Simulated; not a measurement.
**How much do the gradients of SiMo3 depend on the method?**

Cell: a structure deposited in the COD, whose atoms a relaxation with PBE at fixed cell left in place.

```xyz
8
Lattice="4.8890 0.0000 0.0000 0.0000 4.8890 0.0000 0.0000 0.0000 4.8890" Properties=species:S:1:pos:R:3 pbc="T T T"
Si    0.0000    0.0000    0.0000
Si    2.4445    2.4445    2.4445
Mo    1.2223    0.0000    2.4445
Mo    2.4445    3.6668    0.0000
Mo    3.6668    0.0000    2.4445
Mo    2.4445    1.2223    0.0000
Mo    0.0000    2.4445    3.6668
Mo    0.0000    2.4445    1.2223
```

Sites (sets of like atoms) are named by element and the number of their first atom in this list.

First run. All values are calculated (DFT, PBE, plane waves and PAW, scalar-relativistic, 420 eV cutoff, Γ-centred 7×7×7 k-points, Fermi–Dirac smearing 0.05 eV), not measured.

```json
{"site": "Mo", "atom": "3", "V_zz (10²¹ V/m²)": "4.82", "η": "0.00"}
```

Second run. The same atoms and settings, except that the functional is r2SCAN and the cutoff is 500 eV.

Task: Given the first result, estimate the second.

Result: 

| site | atom | V_zz | η | change of V_zz |
| --- | --- | --- | --- | --- |
| Mo | 3 | 5.47 | 0.00 | +0.65 |

The largest change of V_zz is on Mo, from 4.82 to 5.47. In per cent, |V_zz| changes by +13 on Mo (all sites that start above 2). Sites without a gradient aren't listed.

With no gap above 0.1 eV, as in a metal, the gradients can converge slowly in k. Without spin–orbit coupling (the program notes it for Mo) the gradients can shift by some per cent, and by up to a factor of two, as the program warns.

Of two timed runs behind this (inputs of 8 atoms), the shorter took 11 s of wall time and the longer 19 s, on one thread of Arm Neoverse V2. Launch command: `dft run input.yaml --threads 1 --pin off --max-ram 3072MiB --backend cpu --events-out ev --progress --plain --runs-dir out`. The hosts were shared, so the times are rough. The program was a development build.
